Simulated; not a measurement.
MoN (rock salt, space group No. 225) is relaxed with plane-wave PAW PBE. What lattice parameters of the conventional cell result?

a = 4.335 Å.

Is it a metal or does it have a gap at this level?

No gap at this level.

Space group Fm-3m (rock salt). The cell is a constructed one: a structure type filled with these elements; the Crystallography Open Database copy checked does not list it. COD files the formula under space group No. 186, so this cell is another polymorph or a model. Whether it is the stable phase at ambient conditions was not checked. The PBE relaxation kept the symmetry of its start. At this level the phase is mechanically unstable. No spin polarisation was allowed. With an odd number of electrons in the cell and no spin polarisation, the count alone makes it a metal. Spin–orbit coupling is left out wherever it is not named.

Potentials: the later of the program's two PAW sets.
